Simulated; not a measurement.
MgO (rock salt), relaxed with LDA (plane waves, PAW): a = b = c = 4.1606 Å, α = β = γ = 90.00°.

- gap (eV) = 5.03
- ΔH_f (eV/atom) = -2.90
- B₀ by P(V) fit (GPa) = 172
- electron conductivity mass (mₑ) = 0.36

### Question
The same phase is relaxed and computed with PBE in the same code. What are the cell and these values now?

### Answer
a = b = c = 4.2544 Å, α = β = γ = 90.00°.

- gap (eV) = 4.46
- ΔH_f (eV/atom) = -2.67
- B₀ by P(V) fit (GPa) = 149
- electron conductivity mass (mₑ) = 0.34

All cells were relaxed under the symmetry of their starts (and spin orders); stability against distortions was not tested throughout.

Potentials: the earlier of the program's two PAW sets. The files were generated under PBE; for other functionals the program regenerates the frozen cores, and for LDA and PBEsol the local potential too.

The program is a plane-wave DFT code.

Formation energies count from the lowest solids of the elements computed at the same level, not from gases.
